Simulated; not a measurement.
The relaxed structure here is a generated cell of Be: the first start was made by placing the elements on the sites of a structure type, and the end was not matched to a known phase here, so it may be hypothetical. Known forms of Be include space group No. 194.

One stationary structure of Be. Space group Fm-3m (No. 225), fcc (Cu type). Computed with r2SCAN (plane waves to 500 eV, PAW, scalar-relativistic).

Space group Fm-3m (No. 225); a = 3.158 Å, b = 3.158 Å, c = 3.158 Å, α = 90.00°, β = 90.00°, γ = 90.00°

```json
[
 {"atom": "Be", "site": "4a", "symmetry": "m-3m", "x": "0.0000", "y": "0.0000", "z": "0.0000"}
]
```
(The calculation used a cell of 1 atom; values per cell refer to that cell.)

For Be, the volume per atom comes out as 7.87 Å³ and the band gap comes out as no gap (metallic). The density of states at the Fermi level is about 0.13 states/eV/atom (0.05 eV Fermi–Dirac broadening, 25×25×25 k-mesh). The shortest distances is Be–Be 2.23 Å. The k-mesh is 25×25×25.

The calculation was run without spin polarisation.

The relaxation began in a disturbed cell of 2 atoms with only inversion symmetry (P-1), so the cubic symmetry was found and not imposed. Distortions that need a larger cell were not tested.

It was reached from a disturbed copy of a Pm-3m (No. 221) cell (simple cubic type), against which it lies -0.97 eV/atom.
